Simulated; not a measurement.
Data:

Relaxed hypothetical TaAs (CsCl type):

```yaml
crystal:
  lattice:
    - [6.42904, 0.00000, 0.00000]
    - [3.21452, 3.21452, 0.00000]
    - [0.00000, 0.00000, 3.21452]
  atoms:
    - { symbol: Ta, position: [0.00000, 0.00000, 0.00000] }
    - { symbol: Ta, position: [0.50000, 0.00000, 0.00000] }
    - { symbol: As, position: [0.00000, 0.50000, 0.50000] }
    - { symbol: As, position: [0.50000, 0.50000, 0.50000] }
```

The atoms are displaced by Q × the pattern below (from a DFPT mode at M = (0.5, 0.5, 0.0), largest move 1; Q in Å), at fixed cell. It is one choice among 2 degenerate patterns. (q is in reciprocal vectors of the primitive cell; the cell shown is doubled to hold the pattern.)

| atom | x | y | z |
|---|---|---|---|
| Ta1 | 0.000 | 1.000 | 0.000 |
| Ta2 | 0.000 | -1.000 | 0.000 |
| As3 | 0.464 | 0.000 | 0.000 |
| As4 | -0.464 | 0.000 | 0.000 |

Level of theory: PBE (plane waves to 420 eV, PAW, scalar-relativistic). k mesh 14×14×14 (Γ-centred), Fermi-Dirac smearing 0.05 eV. E stands for the smeared free energy. With partly filled bands, energies and forces of such displacements shift with the k mesh and the smearing. Spin-orbit coupling is left out, though Ta is heavy. TaAs is run without spin polarisation. TaAs was placed on the CsCl prototype; in this space group it isn't among the measured cells at hand, so it is a hypothetical phase, unless it forms under other conditions. TaAs was relaxed with its symmetry unable to fall. The zero of ΔE is the undisplaced structure.

The scan covers Q from -0.100 to 0.100 Å in 13 points.

Problem. Which space group does the distorted structure have?

Solution. Cmmm (No. 65), lowered from Pm-3m.

Problem. Is this a single well or a double well?

Solution. A single well with its minimum at or next to zero displacement.

Problem. What is the energy change at Q = 0.100 Å?

Solution. 68 meV/cell.

Problem. What harmonic wavenumber does the curvature at Q = 0 give?

Solution. 95 cm⁻¹.

(A displaced cell: forces are minus the slopes of the energy, force constants its curvatures, and phonons follow from these.)
